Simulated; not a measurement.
Data:

CdSe:
```xyz
2
Lattice="0.0000 2.8439 2.8439 2.8439 0.0000 2.8439 2.8439 2.8439 0.0000" Properties=species:S:1:pos:R:3 pbc="T T T"
Cd     2.8439     2.8439     2.8439
Se     0.0000     0.0000     0.0000
```

This is the HSE06-relaxed structure.

**Question.** All from HSE06 (plane waves, PAW), unless another level is named. Predict the smallest direct gap on the standard path.

**Answer.** 1.79 eV.

**Question.** Give the band gap.

**Answer.** 0.34 eV (indirect).

**Question.** What about the conduction-band minimum?

**Answer.** at X (3 equivalent valleys).

**Question.** Give the valence-band maximum.

**Answer.** on the K–Γ line, 48 % of the way from K.

Space group Fm-3m (rock salt). This is a known high-pressure phase of the composition, computed here at zero pressure and temperature. The HSE06 relaxation kept the symmetry of its start; whether a distortion lowers the energy is not shown. The hybrid was solved on a coarse mesh, the path and, where they were found, the r²SCAN edge points; its band edges are the extreme levels among these. Scalar-relativistic: spin–orbit coupling is off unless named, which matters more the heavier the elements.

Potentials: the later of the program's two PAW sets.
